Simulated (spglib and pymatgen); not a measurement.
Here is the system:

```xyz
2
Lattice="0.0000 2.9416 2.9416 2.9416 0.0000 2.9416 2.9416 2.9416 0.0000" Properties=species:S:1:pos:R:3 pbc="T T T"
La     0.0000     0.0000     0.0000
S      2.9416     2.9416     2.9416
```

**Question.** Reduce this cell to its standard setting and name the space group.

**Answer.** Cubic, point group m-3m, Pearson symbol cF8, rock salt structure; the primitive cell holds 2 atoms. Sites, in one of the equivalent choices of origin:

Space group Fm-3m (No. 225); a = b = c = 5.883 Å, α = β = γ = 90.00°

```tsv
atom	site	symmetry	x	y	z
La	4a	m-3m	0.0000	0.0000	0.0000
S	4b	m-3m	0.5000	0.5000	0.5000
```

The structure is the DFT-relaxed one (GGA, GGA+U or r2SCAN) of Materials Project entry mp-2350. (spglib and pymatgen; tolerance 0.01 Å.)
